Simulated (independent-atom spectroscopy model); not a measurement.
Calculated: angle-resolved photoelectron peak ratio of a uniform film on a substrate, with effective attenuation lengths from TPP-2M inelastic mean free paths (nominal band gaps) corrected for elastic scattering by the single-scattering albedo, Dirac-Hartree-Slater cross sections, magic-angle geometry in the dipole approximation. Angles are from the surface normal. Film Ni (7.93 g/cm³) on GaAs (5.32 g/cm³), photon energy 9251.7 eV, peaks Ni 1s (film) and As 2s (substrate).

Attenuation lengths: 1.19 nm for the film peak in the film, 7.84 nm for the substrate peak in the film and 11.0 nm in the substrate.

Task: The model is R = R∞·[1 − exp(−d/(L_f cos θ))]/exp(−d/(L_s cos θ)), with L_f and L_s the lengths of the film and substrate peaks in the film, and R∞ = 3.314 the ratio of the two bulk signals. How thick is the film?

| emission angle (°) | film/substrate ratio |
| --- | --- |
| 0 | 29.0 |
| 10 | 30.0 |
| 20 | 33.3 |
| 30 | 40.5 |
| 40 | 56.2 |
| 45 | 71.1 |
| 50 | 96.7 |
| 55 | 145 |

Result: d = 17 nm. At normal emission 1 − exp(−d/L_f) = 1.00 and exp(−d/L_s) = 0.114, which gives R ≈ 29.0.
